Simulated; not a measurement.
A starting guess for Cu:

```xyz
1
Lattice="0.0000 1.8075 1.8075 1.8075 0.0000 1.8075 1.8075 1.8075 0.0000" Properties=species:S:1:pos:R:3 pbc="T T T"
Cu     0.0000     0.0000     0.0000
```

Problem. What pressure does the unnamed program at the PBEsol level (PAW) find here?

Solution. -6.4 GPa.

Problem. Cell and atoms are relaxed under the start's symmetry. What changes?

Solution. The volume shrinks by 4.2 % and the energy changes by -10 meV/atom; space group Fm-3m. Structure at the end of this first relaxation, on a 16×16×16 k-mesh:
```xyz
1
Lattice="0.0000 1.7821 1.7821 1.7821 0.0000 1.7821 1.7821 1.7821 0.0000" Properties=species:S:1:pos:R:3 pbc="T T T"
Cu     0.0000     0.0000     0.0000
```

The cell was relaxed with PBEsol under the symmetry of its start. No spin polarisation was allowed.

Potentials: the later of the program's two PAW sets.
